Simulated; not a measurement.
SbOsSe in space group P2_1/c (No. 14; Sb on 4e, Os on 4e, Se on 4e) under volume change, r²SCAN (plane waves, PAW), shape and atoms relaxed at each volume.

| V (Å³/atom) | E − E(relaxed) (meV/atom) | P (GPa) | gap on the k-mesh (eV) |
|---|---|---|---|
| 18.343 | 89.7 | 17.38 | 1.42 |
| 18.948 | 37.4 | 10.53 | 1.37 |
| 19.552 | 8.8 | 4.80 | 1.32 |
| 20.157 | 0.0 | 0.00 | 1.27 |
| 20.762 | 7.8 | -4.01 | 1.21 |
| 21.366 | 29.4 | -7.34 | 1.17 |
| 21.971 | 62.5 | -10.10 | 1.12 |

**Question.** What does a third-order Birch–Murnaghan fit give for V₀, B₀ and B′?

**Answer.** V₀ = 20.16 Å³/atom, B₀ = 146 GPa, B′ = 5.0.

**Question.** How does the gap respond to pressure near equilibrium?

**Answer.** dE_g/d ln V ≈ -1.7 eV, so dE_g/dP = −(dE_g/d ln V)/B₀ ≈ 12 meV/GPa (for the gap sampled on this mesh).

The workflow started from a Materials Project entry (that database holds measured and hypothetical structures alike); the Crystallography Open Database copy checked does not list it. Whether it is the stable phase at ambient conditions was not checked. The cell was relaxed with r²SCAN under the symmetry of its start; whether a distortion lowers the energy is not shown. No spin polarisation was allowed. Spin–orbit coupling is left out wherever it is not named.

Potentials: the later of the program's two PAW sets.
